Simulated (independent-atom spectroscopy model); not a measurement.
Simulated ion backscattering from a thin film (Rutherford cross sections with L'Ecuyer screening, mean atomic weights, no energy loss or resonances); ideal resolution, and atoms about as light as the ion give no peak. Conditions: 2 MeV ⁷Li ions, scattering angle 150°.

Question: Every element of the compound shows at least one peak. Which elements are present, and in what ratio?

| energy (keV) | relative intensity |
| --- | --- |
| 343 | 12.4 |
| 1277 | 35.7 |
| 1409 | 100.0 |

In this model the signal per atom, relative to the largest, is 0.0412 for the peak at 343, 0.714 for the peak at 1277, 1.00 for the peak at 1409.

Answer: NiAs₂O₆. Assignments: 343 O, 1277 Ni, 1409 As. Intensity over signal per atom gives O 12.4/0.0412 ≈ 300, Ni 35.7/0.714 ≈ 50, As 100.0/1.00 ≈ 100, in the ratio 6 : 1 : 2.
